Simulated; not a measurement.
CoO (nearly rock salt, R-3m) at seven volumes, r²SCAN (plane waves, PAW), shape and atoms relaxed at each. One row is withheld.

```json
[
 {"V (Å³/atom)": "8.607", "P (GPa)": "22.94", "gap on the k-mesh (eV)": "0.63"},
 {"V (Å³/atom)": "8.891", "P (GPa)": "?", "gap on the k-mesh (eV)": "?"},
 {"V (Å³/atom)": "9.175", "P (GPa)": "6.46", "gap on the k-mesh (eV)": "0.80"},
 {"V (Å³/atom)": "9.459", "P (GPa)": "0.00", "gap on the k-mesh (eV)": "0.87"},
 {"V (Å³/atom)": "9.742", "P (GPa)": "-5.51", "gap on the k-mesh (eV)": "0.94"},
 {"V (Å³/atom)": "10.026", "P (GPa)": "-10.21", "gap on the k-mesh (eV)": "1.00"},
 {"V (Å³/atom)": "10.310", "P (GPa)": "-14.21", "gap on the k-mesh (eV)": "1.06"}
]
```

Q: Fit the shown pressures and predict the withheld one.

A: P = (3/2)B₀(x^(7/2) − x^(5/2))[1 + (3/4)(B′ − 4)(x − 1)] with x = (V₀/V)^(2/3). Least squares on the six rows gives V₀ = 9.459 Å³/atom, B₀ = 198 GPa, B′ = 4.29. At V = 8.891, x = 1.0421 and P = 14.01 GPa. The run itself gave 14.04 GPa.

Q: Do the same for the gap.

A: A parabola in y = ln(V/V₀) gives E_g = 0.87 + (2.4)y + (-2)y² eV; at y = -0.0619 that is 0.72 eV. The run gave 0.72 eV.

The cell lies within 0.08 Å of space group Fm-3m (rock salt), so the lower symmetry may be a remainder of the relaxation or due to the spin order. Symmetry was held in the r²SCAN relaxation, as lowered by the spin order. Magnetic state: antiferromagnetic, chosen from 4 collinear starts compared on coarse meshes (ties went to the first, and starts can fall back to one state), not a proven ground state. Textbook magnetic order: antiferromagnetic. Other orbital occupations within this spin state were not tried. No Hubbard U is applied.

Potentials: the later of the program's two PAW sets.
